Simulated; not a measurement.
CuRhO2:
```
CELL_PARAMETERS angstrom
      1.53562     0.88659     5.63830
     -1.53562     0.88659     5.63830
      0.00000    -1.77318     5.63830
ATOMIC_POSITIONS crystal
  Cu 0.00000 0.00000 0.00000
  Rh 0.50000 0.50000 0.50000
  O  0.89235 0.89235 0.89235
  O  0.10765 0.10765 0.10765
```

Relaxed with PBEsol. Special points in fractions of this cell's reciprocal vectors: Γ (0.000, 0.000, 0.000); T (0.500, 0.500, 0.500); H2 (0.817, 0.183, 0.500); H0 (0.500, -0.183, 0.183); L (0.500, 0.000, 0.000); S0 (0.342, -0.342, 0.000); S2 (0.658, 0.000, 0.342); F (0.500, 0.000, 0.500).

Task: List the band energies nearest the valence-band maximum at these points for PBEsol in a plane-wave PAW code.

Result: In eV from the valence-band maximum; about four levels below and three above (degenerate sets whole), none deeper than 8.9 eV; points with the same levels are listed once.

```
k                           below           above
--  -----------------------------  --------------
Γ   -2.01 -2.01 -1.64 -1.64 -0.76  2.12 2.90 2.90
T   -1.81 -1.81 -1.19 -1.19 -0.26  2.59 2.59 3.25
H2        -1.35 -1.35 -0.51 -0.01  1.96 1.99 4.46
L         -1.45 -0.87 -0.66 -0.60  1.97 2.49 3.01
S0        -1.39 -1.33 -0.49 -0.02  1.92 1.99 4.74
F         -1.44 -0.86 -0.81 -0.26  1.77 2.79 2.79
```

Space group R-3m. The workflow started from a Materials Project entry (that database holds measured and hypothetical structures alike); the Crystallography Open Database files this formula in space group No. 166, but the cells were not matched. Whether it is the stable phase at ambient conditions was not checked. The cell was relaxed with PBEsol under the symmetry of its start; whether a distortion lowers the energy is not shown. No spin polarisation was allowed. No Hubbard U is applied. Scalar-relativistic: spin–orbit coupling is off unless named, which matters more the heavier the elements.

Potentials: the later of the program's two PAW sets.
